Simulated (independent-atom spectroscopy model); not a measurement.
Ti₅CoSe₁₀: ion backscattering

Material: Ti₅CoSe₁₀, density 5.427 g/cm³ (from a DFT-relaxed cell). Simulated ion backscattering from a thin film (Rutherford cross sections with L'Ecuyer screening, mean atomic weights, no energy loss or resonances); ideal resolution, and atoms about as light as the ion give no peak.

Input settings:

```yaml
task: "rbs"
elements: ["Ti", "Co", "Se"]
counts: [5, 1, 10]
density: 5.427   # g/cm^3
ion: "Li"
ion_energy: 3.0   # MeV
scattering_angle: 165   # deg
```

Conditions: 3 MeV ⁷Li ions, scattering angle 165°.

| energy (keV) | assignment | relative intensity | kinematic factor | cross section (b/sr) |
| --- | --- | --- | --- | --- |
| 1679 | Ti | 20.4 | 0.5596 | 0.620 |
| 1874 | Co | 6.2 | 0.6248 | 0.947 |
| 2114 | Se | 100.0 | 0.7045 | 1.52 |

Question: How do the shares of the listed intensity compare with the atomic fractions?

Answer: Se: 78.9 % of the intensity, 62.5 % of the atoms; Ti: 16.1 % of the intensity, 31.2 % of the atoms; Co: 4.9 % of the intensity, 6.2 % of the atoms. The Rutherford cross section grows roughly as Z².
